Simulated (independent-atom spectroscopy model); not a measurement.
# Angle-resolved photoemission from 1.5 nm BN on SiO₂

Model calculation of the angle-resolved photoelectron peak ratio of a uniform film on a substrate, with effective attenuation lengths from TPP-2M inelastic mean free paths (nominal band gaps) corrected for elastic scattering by the single-scattering albedo, Dirac-Hartree-Slater cross sections, magic-angle geometry in the dipole approximation. Angles are from the surface normal. Film BN (1.97 g/cm³) on SiO₂ (2.2 g/cm³), photon energy 9251.7 eV, peaks N 1s (film) and Si 1s (substrate).

Attenuation lengths: 17.2 nm for the film peak in the film, 14.8 nm for the substrate peak in the film and 15.2 nm in the substrate.

The ratio is R = R∞·[1 − exp(−d/(L_f cos θ))]/exp(−d/(L_s cos θ)), with L_f and L_s the first two lengths and R∞ = 0.1354 the ratio of the bulk signals, which holds the third.

```csv
emission angle (°),film/substrate ratio
0,0.0125
10,0.0127
20,0.0134
30,0.0146
40,0.0166
45,0.0181
50,0.0201
55,0.0228
```
